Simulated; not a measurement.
## What settings do to one calculation: an added P started as a split pair with a P atom in zincblende BP, 55 atoms, charge 0

unnamed code (PAW, plane waves), atoms fixed. The base input:

```yaml
crystal:
  lattice:
    - [0.000000, 6.780284, 6.780284]
    - [6.780284, 0.000000, 6.780284]
    - [6.780284, 6.780284, 0.000000]
  atoms:
    - { symbol: B, position: [0.997950, 0.998421, 0.995817] }
    - { symbol: B, position: [0.668092, 0.002767, 0.004412] }
    - { symbol: B, position: [0.992054, 0.667867, 0.008440] }
    - { symbol: B, position: [0.987503, 0.001867, 0.675776] }
    - { symbol: B, position: [0.335753, 0.335391, 0.331666], spin: 0.167 }
    - { symbol: B, position: [0.666256, 0.672252, 0.996967] }
    - { symbol: B, position: [0.661128, 0.998886, 0.673683] }
    - { symbol: B, position: [0.000316, 0.667860, 0.668353] }
    - { symbol: B, position: [0.666205, 0.666598, 0.669792] }
    - { symbol: B, position: [0.999267, 0.995531, 0.328500] }
    - { symbol: B, position: [0.327532, 0.334757, 0.997104] }
    - { symbol: B, position: [0.674712, 0.008075, 0.324838] }
    - { symbol: B, position: [0.000164, 0.666553, 0.329646] }
    - { symbol: B, position: [0.334425, 0.324682, 0.676340], spin: 0.167 }
    - { symbol: B, position: [0.657016, 0.670051, 0.339519] }
    - { symbol: B, position: [0.008479, 0.336042, 0.986645] }
    - { symbol: B, position: [0.328348, 0.007198, 0.328731] }
    - { symbol: B, position: [0.675239, 0.323894, 0.996358] }
    - { symbol: B, position: [0.001999, 0.330274, 0.671711] }
    - { symbol: B, position: [0.338395, 0.661101, 0.334533], spin: 0.167 }
    - { symbol: B, position: [0.657684, 0.333424, 0.664386] }
    - { symbol: B, position: [0.330705, 0.996398, 0.009078] }
    - { symbol: B, position: [0.004311, 0.332575, 0.338793] }
    - { symbol: B, position: [0.338879, 0.670698, 0.995411] }
    - { symbol: B, position: [0.343658, 0.994828, 0.664708] }
    - { symbol: B, position: [0.667075, 0.339547, 0.324050], spin: 0.167 }
    - { symbol: B, position: [0.336763, 0.670104, 0.665877] }
    - { symbol: P, position: [0.077838, 0.081611, 0.081886] }
    - { symbol: P, position: [0.753415, 0.074571, 0.091133] }
    - { symbol: P, position: [0.076129, 0.753598, 0.090266] }
    - { symbol: P, position: [0.080819, 0.079938, 0.749893] }
    - { symbol: P, position: [0.424487, 0.406569, 0.290192], spin: 0.167 }
    - { symbol: P, position: [0.759878, 0.742931, 0.080836] }
    - { symbol: P, position: [0.750961, 0.079962, 0.749437] }
    - { symbol: P, position: [0.078689, 0.748759, 0.756585] }
    - { symbol: P, position: [0.745132, 0.745443, 0.751383] }
    - { symbol: P, position: [0.085977, 0.090227, 0.415115] }
    - { symbol: P, position: [0.420411, 0.406693, 0.091193] }
    - { symbol: P, position: [0.744400, 0.091624, 0.417729] }
    - { symbol: P, position: [0.085140, 0.749443, 0.406358] }
    - { symbol: P, position: [0.420925, 0.419681, 0.750642] }
    - { symbol: P, position: [0.752437, 0.751550, 0.415100] }
    - { symbol: P, position: [0.086942, 0.418973, 0.076954] }
    - { symbol: P, position: [0.414597, 0.083744, 0.417931] }
    - { symbol: P, position: [0.747095, 0.424159, 0.083849] }
    - { symbol: P, position: [0.082109, 0.416585, 0.748351] }
    - { symbol: P, position: [0.414195, 0.748371, 0.423552] }
    - { symbol: P, position: [0.751085, 0.409999, 0.750046] }
    - { symbol: P, position: [0.402535, 0.095457, 0.085813] }
    - { symbol: P, position: [0.072480, 0.423960, 0.419402] }
    - { symbol: P, position: [0.422767, 0.751563, 0.073685] }
    - { symbol: P, position: [0.423606, 0.086589, 0.742024] }
    - { symbol: P, position: [0.746623, 0.415270, 0.419201] }
    - { symbol: P, position: [0.413855, 0.754375, 0.750503] }
    - { symbol: P, position: [0.418636, 0.410435, 0.543189], spin: 0.167 }
  symmetry: { detect: false }
kpoints:
  mp_grid: { grid: [1, 1, 1], shift: [0.25, 0.25, 0.25] }
hamiltonian:
  xc: pbesol
magnetization:
  spin_polarized: true
scf:
  occupations: { method: fermi_dirac, width: 0.01 }
output:
  forces: true
  eigenvalues: true
  stress: true
  populations: true
  eigenstates: { kpoints: [[0.25, 0.25, 0.25]], e_range: [-6.0, 6.0], localisation: true }
```

Command:

```sh
dft run in.yaml --threads 2 --pin off --max-ram 20900MiB --runs-dir r --events-out ev --progress --plain --backend cuda --devices 0, --max-vram 18GiB
```

It converged in 14 iterations and 4.9 s of wall time on one NVIDIA H100 with 2 processor threads, on a host shared with other runs; peak host memory 1.3 GiB; largest force component 70.02 eV/Å, pressure 18.04 GPa. The cutoff was the default, 420 eV. The base isn't a converged reference: it has few k points, and its atoms are unrelaxed, some of them close together, so close that their PAW spheres overlap, which can drive the changes below. Each run below changes the keys shown and caps the iterations.

```csv
run,changed,ending,iterations,free energy less the base (meV per atom),rms change of forces (eV/Å),change of pressure (GPa),"wall time (s, shared host)"
1,"mixing beta 1.5, occupations cold, max_iter 90",refused,–,–,–,–,–
2,"n_extra_bands 60, max_iter 100",converged,14,0.0,0.000,0.00,5.2 GPU
3,"ecutrho_ratio 2, dispersion rvv10, max_iter 50",refused,–,–,–,–,–
4,"accuracy low (cutoff and grids as in the base), mixing beta 0.03, max_iter 90",converged,25,0.0,0.000,0.00,11 GPU
5,"n_extra_bands 60, mixing algorithm broyden, max_iter 100",converged,17,0.0,0.000,0.00,7.1 GPU
7,"dr2_threshold 1e-05, max_iter 90",converged,13,0.0,0.000,0.00,6.1 GPU
8,"xc rpbe, accuracy low (cutoff and grids as in the base), max_iter 100",converged,15,other zero,0.179,6.33,6.6 GPU
```

«Other zero»: another functional, charge or dispersion term moves the zero of energy, so the difference says nothing of accuracy.

Runs lost to time or memory, or doubtful for a known weakness of the program, are left out.

Question: Which changes leave the result alone, and which of the same physical model moves the forces most?

Answer: The forces move by under 0.002 eV/Å in runs 2, 4, 5, 7. Among the runs with the same functional, charge and dispersion term, none moves them by over 0.01 eV/Å.

Question: Why did some runs give no result?

Answer: - run 1: invalid value for `scf.mixing.beta`: must be finite and in (0, 1]; got 1.5
- run 3: inconsistent input (hamiltonian.dispersion, hamiltonian.xc): `dispersion: rvv10` has no transferable b for PBE exchange — Sabatini et al. (2013) fitted b=6.3 to rPW86, and the PBE refits of Peng & Perdew (2017) are task-dependent (b=6.6 S22 / b=10.0 layered). …
